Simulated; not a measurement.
A: TaC (rock salt), a = b = c = 4.4400 Å, α = β = γ = 90.00°
B: Ge (diamond), a = 5.6762 Å, b = 5.6762 Å, c = 5.6762 Å, α = 90.00°, β = 90.00°, γ = 90.00°
C: Si₃N₄ (space group I-43d), a = 6.455 Å, b = 6.455 Å, c = 6.455 Å, α = 90.00°, β = 90.00°, γ = 90.00°
D: Sc (fcc, Cu type), a = b = c = 4.5528 Å, α = β = γ = 90.00°
E: hypothetical TlBr (zinc blende), a = b = c = 7.312 Å, α = β = γ = 90.00°

Scan: energy against volume (even scaling of the relaxed cell, symmetry kept). All come from one method, each on a k mesh of its own. All were relaxed with their symmetry unable to fall. Sc is run without spin polarisation. Spin-orbit coupling is left out. TaC is run without spin polarisation. The fcc form isn't the ambient phase of Sc, nor an established bulk one; the measured ambient cells at hand have space group No. 194. The cubic Si3N4 here (willemite-II type) isn't one of the established α, β and γ phases and is best taken as hypothetical; the measured ambient cells at hand have space group No. 159 or 176. TlBr was placed on the zincblende prototype; in this space group it isn't among the measured cells at hand, so it is a hypothetical phase, unless it forms under other conditions; the measured ambient cells at hand have space group No. 221.

Problem. Rank these by bulk modulus (fitted) (highest first), as PBEsol (plane waves to 420 eV, PAW, scalar-relativistic) gives it.

Solution. A (344 GPa), C (259 GPa), B (67.1 GPa), D (53.8 GPa), E (13.3 GPa)

(Under strain, the slope of the energy per volume gives the stress and its curvature an elastic modulus.)
